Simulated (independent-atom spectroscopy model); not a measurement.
## X-ray reflectivity of WO₃ / InP

Simulated: specular X-ray reflectivity by Parratt recursion with Névot-Croce roughness and Henke factors; no beam divergence or background; θ is the grazing angle of incidence, not 2θ. Photon energy 10000 eV; layers from the top.

```tsv
layer	density (g/cm³)	thickness (nm)	roughness of its top (nm)
WO₃	6.76	19.3	0.44
InP	4.81	substrate	0.96
```

(θ (°), log₁₀ R): (0.090, -0.01), (0.130, -0.02), (0.170, -0.03), (0.210, -0.05), (0.250, -0.15), (0.290, -0.66), (0.330, -1.37), (0.370, -1.41), (0.410, -1.73), (0.450, -2.14), (0.490, -2.18), (0.530, -2.24), (0.570, -2.50), (0.610, -2.77), (0.650, -2.79), (0.690, -2.83), (0.730, -3.01), (0.770, -3.23), (0.810, -3.30), (0.850, -3.31), (0.890, -3.42), (0.930, -3.60), (0.970, -3.71), (1.010, -3.74), (1.050, -3.80), (1.090, -3.94), (1.130, -4.06), (1.170, -4.12), (1.210, -4.17), (1.250, -4.26), (1.290, -4.38), (1.330, -4.46), (1.370, -4.52), (1.410, -4.59), (1.450, -4.69), (1.490, -4.78), (1.530, -4.85), (1.570, -4.91), (1.610, -4.99), (1.650, -5.08), (1.690, -5.16), (1.730, -5.23), (1.770, -5.30), (1.810, -5.38), (1.850, -5.47), (1.890, -5.54), (1.930, -5.61), (1.970, -5.69), (2.010, -5.77), (2.050, -5.85)

The reflectivity stays below one half from 0.29° on. Away from its ends the grid shows no minima deeper than 0.02 in log₁₀ R, and log₁₀ R is -5.8 at 2.05°.
